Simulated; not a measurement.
# Polymorphs of P

12 relaxations of P ended in 4 distinct structures. These are PBEsol-D3(BJ) (plane waves to 420 eV, PAW, scalar-relativistic) values and carry that method's errors.

| # | space group | Pearson | type | E − E(lowest) (eV/atom) | V (Å³/atom) | runs ending here |
|---|---|---|---|---|---|---|
| 1 | R-3m | hR2 | – | 0.00 | 13.82 | 5 |
| 2 | P4/mmm (nearly Pm-3m) | tP1 | – | 0.01 | 13.68 | 2 |
| 3 | Cmce | oS8 | – | 0.10 | 15.86 | 3 |
| 4 | Cccm | oS8 | – | 0.11 | 15.72 | 2 |

All are gapless at this level. R-3m, hR2 is the lowest of the structures calculated here.

```cif
data_P6
_chemical_formula_sum 'P6'
_space_group_name_H-M_alt 'R-3m :H'
_space_group_IT_number 166
_space_group_name_Hall '-R 3 2"'
_cell_length_a 3.39624
_cell_length_b 3.39624
_cell_length_c 8.30307
_cell_angle_alpha 90.000
_cell_angle_beta 90.000
_cell_angle_gamma 120.000
loop_
_atom_site_label
_atom_site_type_symbol
_atom_site_symmetry_multiplicity
_atom_site_Wyckoff_symbol
_atom_site_fract_x
_atom_site_fract_y
_atom_site_fract_z
_atom_site_occupancy
P1 P 6 c 0.00000 0.00000 0.24203 1
```
(The calculation used a cell of 2 atoms; values per cell refer to that cell.)

Each run could gain symmetry but not lose that of its start, so entries can be saddle points. From databases, or of a type measured for this composition: Cmce, oS8; the others are generated cells (placed on structure types, drawn at random, substituted or restacked). Of these, R-3m is the arsenic-type (A7) structure and P4/mmm is nearly simple cubic, both forms that phosphorus takes under high pressure. Cmce, oS8 is black phosphorus, in reality the stable form at ambient conditions and a semiconductor. That it lies 0.10 eV/atom above the lowest cell and comes out gapless is a miss of this level. Energies are at zero temperature and pressure, without zero-point motion. The runs use different k-meshes, so differences are rounded accordingly. No spin polarisation in the result.
